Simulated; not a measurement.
Li2O (anti-fluorite, space group No. 225) at seven volumes, HSE06 in a plane-wave PAW code, scaled uniformly. One row is withheld.

```
V (Å³/atom)  P (GPa)  gap on the k-mesh (eV)
-----------  -------  ----------------------
7.225           9.96                    6.88
7.464           6.13                    6.81
7.702           2.82                    6.73
7.940          -0.04                    6.66
8.178          -2.50                    6.59
8.416              ?                       ?
8.655          -6.47                    6.46
```

**Question.** Fit the shown pressures and predict the withheld one.

**Answer.** P = (3/2)B₀(x^(7/2) − x^(5/2))[1 + (3/4)(B′ − 4)(x − 1)] with x = (V₀/V)^(2/3). Least squares on the six rows gives V₀ = 7.937 Å³/atom, B₀ = 88.4 GPa, B′ = 3.87. At V = 8.416, x = 0.9617 and P = -4.62 GPa. The run itself gave -4.63 GPa.

**Question.** Do the same for the gap.

**Answer.** A parabola in y = ln(V/V₀) gives E_g = 6.66 + (-2.3)y + (0)y² eV; at y = 0.0586 that is 6.52 eV. The run gave 6.52 eV.

Space group Fm-3m (anti-fluorite). The HSE06 relaxation kept the symmetry of its start.

Potentials: the later of the program's two PAW sets.
